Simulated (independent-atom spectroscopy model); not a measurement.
Calculated thin-foil intensities (RBEB ionisation, xraylib yields and rates) for an ideal detector. Only a fixed set of main lines is modelled (Kα, Kβ; from Sc Lℓ, Lη, Lα, Lβ1-4,6,15, Lγ1-3; from Gd Mα and Mβ, which are rough), and Siegbahn partners within 80 eV are merged at their weighted mean. Lines under 0.5 % are left out. Conditions: 120 keV beam, spectrum up to 20 keV.

Task: Every element of the compound shows at least one peak. Which elements are present, and in what ratio?

```
energy (keV)  relative intensity
       1.582                 2.8
       1.649                 1.0
       1.806                70.3
       1.872                30.2
       1.943                 4.2
       2.196                0.53
       2.377                 2.6
       2.519                0.77
       2.696                70.3
       2.834                25.5
       2.905                 3.7
       2.906                 5.9
       3.001                 4.7
       3.112                 1.1
       3.144                 1.7
       3.286               100.0
       3.364                 1.0
       3.487                39.1
       3.559                10.1
       3.608                0.74
       3.714                11.0
       3.922                 4.4
       4.160                 1.9
      14.142                35.5
      15.832                 5.6
      16.085                0.72
```

In this model the signal per atom, relative to the largest, is 1.00 for the peak at 1.806, 0.999 for the peak at 2.696, 0.948 for the peak at 3.286.

Result: Sr₂In₃Rh₂. Assignments: 1.582 Sr Lℓ, 1.649 Sr Lη, 1.806 Sr Lα1,2, 1.872 Sr Lβ1, 1.943 Sr Lβ3,4, 2.196 Sr Lγ2,3, 2.377 Rh Lℓ, 2.519 Rh Lη, 2.696 Rh Lα1,2, 2.834 Rh Lβ1, 2.905 In Lℓ, 2.906 Rh Lβ3,4, 3.001 Rh Lβ2,15, 3.112 In Lη, 3.144 Rh Lγ1, 3.286 In Lα1,2, 3.364 Rh Lγ2,3, 3.487 In Lβ1, 3.559 In Lβ3,4, 3.608 In Lβ6, 3.714 In Lβ2,15, 3.922 In Lγ1, 4.160 In Lγ2,3, 14.142 Sr Kα1,2, 15.832 Sr Kβ1,3, 16.085 Sr Kβ2. Intensity over signal per atom gives Sr 70.3/1.00 ≈ 70, Rh 70.3/0.999 ≈ 70, In 100.0/0.948 ≈ 110, in the ratio 2 : 2 : 3.
